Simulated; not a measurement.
The computed numbers are results of r²SCAN, scalar-relativistic (no spin polarisation) in a plane-wave PAW code at 600 eV, Γ-centred 6×6×6 mesh, 0.05 eV Gaussian smearing; PAW files: the program's generated set soft_2.

The calculation on XS, where X is one element, gave:

```json
{"Space group": "Fm-3m (No. 225)", "Conventional cell": "a = 6.622 Å, b = 6.622 Å, c = 6.622 Å, α = 90.00°, β = 90.00°, γ = 90.00°", "Volume": "36.30 Å³/atom", "Band gap": "2.78 eV", "Smallest direct gap": "2.78 eV", "Bader charges": "X 1.50; S -1.50 e", "Formation energy from the elements (0 K, uncorrected)": "-2.27 eV/atom", "Bulk modulus (Birch–Murnaghan)": "41 GPa", "Pressure derivative B0′": "4.5", "Shear modulus (Hill)": "23 GPa", "Young's modulus": "58 GPa", "Poisson's ratio": "0.26", "Elastically stable": "yes"}
```

Sites: X on 4b, S on 4a.

Which element is X?
A. Ac
B. Ra
C. Fr
D. Th

B. X is Ra, so the compound is RaS.

The cell came from substitution into a structure type; whether the compound takes it is for experiment to say.

Semilocal functionals underestimate band gaps, commonly by a third or more. These numbers lack spin–orbit coupling.

Wall-clock times with 2 atoms in the input, where recorded: r2SCAN single point (6 runs), 2.7 to 14 s each; r2SCAN elastic-constant run, 23 s. They ran on 2 threads of AMD EPYC 7R43 (Zen 3). Each time covers all that its run computed. The hosts were shared, and the program was a development build.
